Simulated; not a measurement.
Ge (Fd-3m), relaxed with r²SCAN+D4 (plane waves, PAW): a = 7.468 Å, b = 7.468 Å, c = 7.468 Å, α = 90.00°, β = 90.00°, γ = 90.00°.

B₀ by P(V) fit (GPa): 51.2
K_Hill (GPa): 50.5
G_Hill (GPa): 16.4
Θ_D (K): 212

Problem. The same phase is relaxed and computed with r²SCAN in the same code. What are the cell and these values now?

Solution. a = b = c = 7.4971 Å, α = β = γ = 90.00°.

B₀ by P(V) fit (GPa): 49.6
K_Hill (GPa): 48.8
G_Hill (GPa): 15.5
Θ_D (K): 207

Not the usual ambient phase: Ge, Fd-3m (Ge on 16d). All cells were relaxed under the symmetry of their starts (and spin orders); stability against distortions was not tested throughout. Spin–orbit coupling is left out wherever it is not named.

Potentials: the later of the program's two PAW sets.

The program is a plane-wave DFT code.
